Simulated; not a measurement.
AuIr:
```
CELL_PARAMETERS angstrom
      2.55262     0.00000     0.00000
      0.00000     4.72990     0.00000
      0.00000     0.00000    26.00000
ATOMIC_POSITIONS crystal
  Au 0.00000 0.00000 0.50000
  Ir 0.50000 0.50000 0.50000
```
Free-standing layer in the xy plane with vacuum along z and no interaction between images.

Relaxed with PBE. Special points in fractions of this cell's reciprocal vectors: Γ (0.000, 0.000, 0.000); X (0.500, 0.000, 0.000); S (0.500, 0.500, 0.000); Y (0.000, 0.500, 0.000).

**Question.** List the band energies nearest the Fermi level at these points for PBE with spin–orbit coupling in a plane-wave PAW code.

**Answer.** In eV from the Fermi level; about four levels below and three above (degenerate sets whole), none deeper than 8.9 eV; points with the same levels are listed once.

```json
[
 {"k": "Γ", "below": "-1.06 -1.06 -0.09 -0.09", "above": "0.85 0.85 1.13 1.13"},
 {"k": "X", "below": "-1.92 -1.92 -0.83 -0.83", "above": "0.07 0.07 3.46 3.46"},
 {"k": "S", "below": "-1.66 -1.66 -0.59 -0.59", "above": "0.09 0.09 0.48 0.48"},
 {"k": "Y", "below": "-1.44 -1.44 -1.26 -1.26", "above": "0.09 0.09 0.99 0.99"}
]
```

Space group Pmmm. The layer was typed in or built on a layer type; whether it exists free-standing was not checked. It is flat by the symmetry kept. Symmetry was held in the PBE relaxation; whether a distortion lowers the energy is not shown. The run is not spin-polarised.

Potentials: the later of the program's two PAW sets.
